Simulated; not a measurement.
## Is this MgCd2S3 stable against decomposition?

Theory: DFT PBE, scalar-relativistic, plane waves, PAW. All cells share a 420 eV cutoff and Γ-centred k meshes spaced at most about 0.3 Å⁻¹ (2π included). No spin polarisation.

The zero of energy is the elements' standard structures at the same level; no fitted shifts are applied.

All energies are static (0 K, no zero-point motion). The reference form of S is held partly by dispersion forces, which this level lacks.

The competitors are the elements and 16 reference phases of this chemical system (from databases or known types, among them Cd2S, CdS, CdS2, Mg15Cd, Mg2Cd, Mg3Cd, Mg5Cd, Mg7Cd), relaxed at the same level; other known phases may be missing.

The candidate was reached from: Mg and Cd ordered on zinc blende sites.

```
Mg Cd S
1.0
     4.13921    0.00000    0.00000
    -2.06961    3.58466    0.00000
     0.00000    0.00000   10.12069
Mg Cd S
1 2 3
Cartesian
  0.0000 0.0000 3.3526
  0.0000 2.3898 0.0533
  2.0696 1.1949 6.7134
  2.0696 1.1949 9.2747
  0.0000 0.0000 5.8172
  0.0000 2.3898 2.6208
```

The lowest competing mixture at this composition:

```json
{"phase": "CdS", "space group": "P6_3mc (No. 186)", "source": "COD", "share of atoms": "0.6667", "ΔE_f (eV/atom)": "-0.660"}
{"phase": "MgS", "space group": "Fm-3m (No. 225)", "source": "textbook type", "share of atoms": "0.3333", "ΔE_f (eV/atom)": "-1.444"}
```

Task: What are the hull's energy here, the candidate's formation energy and its margin?

Result: The hull lies at -0.921 eV/atom, the weighted sum of the last column. The candidate has -0.912 eV/atom, which is 9 meV/atom above it (10 meV/atom from unrounded values). The candidate matches no cell in the subsets of the Crystallography Open Database and the Materials Project at hand. Such a margin is small enough for a metastable phase. Checks: no imaginary mode on a 2×2×1 q mesh.
